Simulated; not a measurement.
Here is the system:

MoIr:
```
CELL_PARAMETERS angstrom
      4.45460     0.00000     0.00000
      0.00000     2.77335     0.00000
      0.00000     0.00000     4.84497
ATOMIC_POSITIONS crystal
  Ir 0.25000 0.50000 0.67508
  Ir 0.75000 0.50000 0.32492
  Mo 0.25000 0.00000 0.17050
  Mo 0.75000 0.00000 0.82950
```

This is the PBE-relaxed structure.

### Question
All from PBE in a plane-wave PAW code, unless another level is named. Estimate the density of states at the Fermi level.

### Answer
0.71 states/eV per atom (mean over ±0.08 eV).

### Question
Predict the formation energy from the elements (no fitted shifts).

### Answer
-0.33 eV/atom.

Space group Pmma. The workflow started from an entry of the Crystallography Open Database (COD). Its standing as an ambient phase is unchecked. The PBE relaxation kept the symmetry of its start; its stability against distortions is not shown here. No spin polarisation was allowed. The references are the lowest solids computed at this level, not always the standard phases. Scalar-relativistic: spin–orbit coupling is off unless named, which matters more the heavier the elements.

Potentials: the later of the program's two PAW sets.
